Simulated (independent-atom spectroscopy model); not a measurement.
# X-ray reflectivity of LiF / In / Nb₂O₅ / InP

Model calculation of the specular X-ray reflectivity by Parratt recursion with Névot-Croce roughness and Henke factors; no beam divergence or background; θ is the grazing angle of incidence, not 2θ. Photon energy 10000 eV; layers from the top.

```
layer  density (g/cm³)  thickness (nm)  roughness of its top (nm)
  LiF             2.63            2.52                       0.47
   In             6.91            4.95                        0.2
Nb₂O₅             4.32            2.32                       0.68
  InP             4.81       substrate                       0.12
```

```csv
θ (°),log₁₀ R
0.1,-0.01
0.15,-0.03
0.2,-0.05
0.25,-0.32
0.3,-0.78
0.35,-1.12
0.4,-1.45
0.45,-1.79
0.5,-2.17
0.55,-2.60
0.6,-3.10
0.65,-3.68
0.7,-4.31
0.75,-4.94
0.8,-6.43
0.85,-5.08
0.9,-4.38
0.95,-4.02
1,-3.83
1.05,-3.74
1.1,-3.73
1.15,-3.78
1.2,-3.88
1.25,-4.01
1.3,-4.14
1.35,-4.24
1.4,-4.31
1.45,-4.35
1.5,-4.40
1.55,-4.47
1.6,-4.57
1.65,-4.68
1.7,-4.80
1.75,-4.91
1.8,-5.00
1.85,-5.07
1.9,-5.14
1.95,-5.22
2,-5.31
2.05,-5.43
2.1,-5.55
2.15,-5.67
2.2,-5.77
2.25,-5.80
2.3,-5.78
2.35,-5.72
2.4,-5.67
2.45,-5.65
2.5,-5.66
2.55,-5.71
2.6,-5.80
2.65,-5.91
2.7,-6.00
2.75,-6.05
2.8,-6.05
2.85,-6.03
2.9,-6.03
2.95,-6.05
3,-6.11
3.05,-6.20
```

The reflectivity stays below one half from 0.25° on. Away from its ends the grid shows 3 minima deeper than 0.02 in log₁₀ R, and log₁₀ R is -6.2 at 3.05°.
